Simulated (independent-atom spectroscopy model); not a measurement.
Simulated ion backscattering from a thin film (Rutherford cross sections with L'Ecuyer screening, mean atomic weights, no energy loss or resonances); ideal resolution, and atoms about as light as the ion give no peak. Conditions: 1.5 MeV ⁴He ions, scattering angle 120°.

Q: Which composition gives this spectrum?

```
energy (keV)  relative intensity
        1222                 7.8
        1271                61.6
        1400               100.0
```

In this model the signal per atom, relative to the largest, is 0.157 for the peak at 1222, 0.205 for the peak at 1271, 1.00 for the peak at 1400.

A. LuNi₂Ge₂
B. Lu₂NiGe₆
C. Lu₃Ni₂Ge₃
D. LuNiGe₂

A: B. Assignments: 1222 Ni, 1271 Ge, 1400 Lu. Intensity over signal per atom gives Ni 7.8/0.157 ≈ 50, Ge 61.6/0.205 ≈ 300, Lu 100.0/1.00 ≈ 100, in the ratio 1 : 6 : 2.
